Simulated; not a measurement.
Relaxed ZrS₂ (CdI2 type):

```
CELL_PARAMETERS angstrom
      3.63477     0.00000     0.00000
     -1.81739     3.14780     0.00000
      0.00000     0.00000     5.72022
ATOMIC_POSITIONS crystal
  Zr 0.00000 0.00000 0.00000
  S  0.33333 0.66667 0.25532
  S  0.66667 0.33333 0.74468
```

Method: PBE-D3(BJ) (plane waves to 420 eV, PAW, scalar-relativistic). k mesh 8×8×5 (Γ-centred), Fermi-Dirac smearing 0.05 eV. ZrS2 is run without spin polarisation. ZrS2 was relaxed with its symmetry unable to fall.

One atom of the cell was then moved (with its periodic images), all else fixed, and the forces (eV/Å) came out as:

```json
[
 {"atom": "Zr1", "Fx": "0.468", "Fy": "0.468", "Fz": "-0.043"},
 {"atom": "S2", "Fx": "-0.357", "Fy": "-0.235", "Fz": "0.175"},
 {"atom": "S3", "Fx": "-0.111", "Fy": "-0.234", "Fz": "-0.132"}
]
```

Q: Which atom was moved, and by which vector (Å)?

A: Zr1, by (-0.11, -0.11, 0.00), 0.16 Å in all.

(For displaced atoms, the force is minus the slope of the energy, and its curvature is a force constant, which sets phonon frequencies.)
